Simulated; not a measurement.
## EuMgGe with scf.n_extra_bands, kpoints.mp_grid.grid, hamiltonian.hubbard changed

Level of theory: PBE, collinear spin, scalar-relativistic; plane waves to 420 eV (PAW set soft_2), k-mesh 4×8×4. These are the settings of the reference run.

Cell:

```
CELL_PARAMETERS angstrom
7.59845 0.00000 0.00000
0.00000 4.50603 0.00000
0.00000 0.00000 8.57752
ATOMIC_POSITIONS crystal
Eu 0.48052 0.25000 0.81810
Eu 0.98052 0.25000 0.68190
Eu 0.01948 0.75000 0.31810
Eu 0.51948 0.75000 0.18190
Ge 0.77166 0.75000 0.88570
Ge 0.27166 0.75000 0.61430
Ge 0.72834 0.25000 0.38570
Ge 0.22834 0.25000 0.11430
Mg 0.14494 0.75000 0.93783
Mg 0.64494 0.75000 0.56217
Mg 0.35506 0.25000 0.43783
Mg 0.85506 0.25000 0.06217
```

The reference run of this cell is solved again as a single point with these keys changed:

| key | reference run | changed run |
| --- | --- | --- |
| scf.n_extra_bands | not typed | 32 |
| kpoints.mp_grid.grid | [4, 8, 4] | [5, 10, 5] |
| hamiltonian.hubbard | not typed | {sites: [{species: Eu, l: f, u_eff: 5.0}], double_counting: fll} |

Problem. Does this change matter?

Solution. 

| quantity | reference run | changed run |
| --- | --- | --- |
| pressure (GPa) | 0.0 | 1.5 |
| largest force (eV/Å) | 0.00 | 0.09 |
| gap on the mesh (eV) | 0.00 | 0.00 |
| moment of the cell (μB) | 28.01 | 28.07 |

The Hamiltonian isn't the same, so energies aren't compared. It took 16 iterations.

Caveats: the reference run: 4f shell without a U, which puts 4f levels too near the Fermi level; the reference run: open f or d shells may hold a state above the lowest; a single point, atoms not relaxed again; a change of U can also leave the f or d shell in another state.

Time and hardware: of two timed runs behind this (inputs of 12 atoms), the shorter took 72 s of wall time and the longer 3.5 min, on 8 threads of Arm Neoverse V1. Of these: PBE cell relaxation, 3.5 min. Launch command: `dft run input.yaml --threads 8 --pin off --max-ram 14336MiB --backend cpu --events-out ev --progress --plain --runs-dir out`. The hosts were shared, so the times are rough. The program was a development build.
